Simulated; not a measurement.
Polymorphs of BeS, each relaxed with PBEsol in a plane-wave PAW code:

A: zinc blende (F-43m)
a = b = c = 4.838 Å, α = β = γ = 90.00°

```json
[
 {"atom": "S", "site": "4c", "symmetry": "-43m", "x": "0.2500", "y": "0.2500", "z": "0.2500"},
 {"atom": "Be", "site": "4a", "symmetry": "-43m", "x": "0.0000", "y": "0.0000", "z": "0.0000"}
]
```

B: NiAs type (P6_3/mmc)
a = 3.271 Å, b = 3.271 Å, c = 5.207 Å, α = 90.00°, β = 90.00°, γ = 120.00°

```json
[
 {"atom": "Be", "site": "2a", "symmetry": "-3m.", "x": "0.0000", "y": "0.0000", "z": "0.0000"},
 {"atom": "S", "site": "2c", "symmetry": "-6m2", "x": "0.3333", "y": "0.6667", "z": "0.2500"}
]
```

### Question
Rank these by energy per atom at 0 K (lowest first), as PBEsol gives it.

### Answer
A (+0 meV/atom), B (+452 meV/atom)

### Question
Give each one's gap.

### Answer
A 2.91 eV; B 1.39 eV.

Constructed cells (a structure type filled with these elements, in neither database checked): B. All cells were relaxed under the symmetry of their starts (and spin orders); stability against distortions was not tested throughout.

Energies hold the estimated change up to a 700 eV cutoff; steps of a few meV lie near the error of the meshes.

Potentials: the later of the program's two PAW sets.
